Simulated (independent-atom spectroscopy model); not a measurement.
**BaLaI₅: electron backscattering and penetration**

Material: BaLaI₅, density 4.461 g/cm³ (from a DFT-relaxed cell). Monte Carlo simulation with 6000 electron tracks, free-atom Dirac elastic cross sections and the Joy-Luo stopping power; no straggling, secondaries or channelling.

Beam tilt 0° from the normal.

```
beam (keV)  backscatter coefficient  mean exit energy / beam energy  depth holding 99 % of tracks (nm)  median deposition depth (nm)  radius holding 90 % of exits (nm)
         2                     0.39                            0.72                                 77                            21                                 33
         5                     0.40                            0.74                                260                            75                                130
        30                     0.42                            0.75                               4200                          1200                               2300
```

Run: 1.5 s of CPU time on 1 thread of Intel(R) Xeon(R) Processor @ 2.60GHz (shared host), peak memory 0.87 GiB.
